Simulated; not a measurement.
Given:

Interlayer sliding in a free bilayer taken from bulk GaS (beta-GaS type, space group P6_3/mmc): the upper half of the atoms below is shifted in the plane.

```yaml
crystal:
  lattice:
    - [3.59064, 0.00000, 0.00000]
    - [1.79532, 3.10958, 0.00000]
    - [0.00000, 0.00000, 27.34811]
  atoms:
    - { symbol: S, position: [0.33333, 0.33333, 0.27380] }
    - { symbol: Ga, position: [0.66667, 0.66667, 0.31373] }
    - { symbol: Ga, position: [0.66667, 0.66667, 0.40328] }
    - { symbol: S, position: [0.33333, 0.33333, 0.44308] }
    - { symbol: S, position: [0.66667, 0.66667, 0.55692] }
    - { symbol: Ga, position: [0.33333, 0.33333, 0.59672] }
    - { symbol: Ga, position: [0.33333, 0.33333, 0.68627] }
    - { symbol: S, position: [0.66667, 0.66667, 0.72620] }
```

In-plane vectors a = (3.591, 0.000) Å, b = (1.795, 3.110) Å, area 11.17 Å². The shift is x·a + y·b, and the map repeats with period 1 in x and y. Atoms relax along the normal only. γ = [E(shift) − E(0)] / area.

Level of theory: PBE-D3(BJ) (plane waves to 420 eV, PAW, scalar-relativistic). k mesh 11×11×1 (Γ-centred), Fermi-Dirac smearing 0.05 eV. Energies are extrapolated to zero smearing. GaS was relaxed with its symmetry unable to fall. The zero of γ is zero shift.

The scan covers x from 0.000 to 0.833 in 6 points and y from 0.000 to 0.833 in 6 points.

Q: Where does the grid have local minima besides zero shift?

A: (x, y) = (1/6, 1/6) at 19 mJ/m²; (x, y) = (4/6, 1/6) at 19 mJ/m²; (x, y) = (2/6, 2/6) at -1 mJ/m²; (x, y) = (1/6, 4/6) at 19 mJ/m².

Q: Stepping between nearest grid points (6 neighbours each), what is the highest γ met on the easiest way from zero shift to the shift a?

A: 20 mJ/m².

Q: Which grid point, or set of equal points, is the highest, and at what γ?

A: x = 0.667, y = 0.667 (91 mJ/m²).

Q: Which atoms are eclipsed at x = 0.667, y = 0.667?

A: S above S.

(The slope of γ gives the shear force per area between the displaced halves; near zero shift its curvature is an elastic stiffness.)
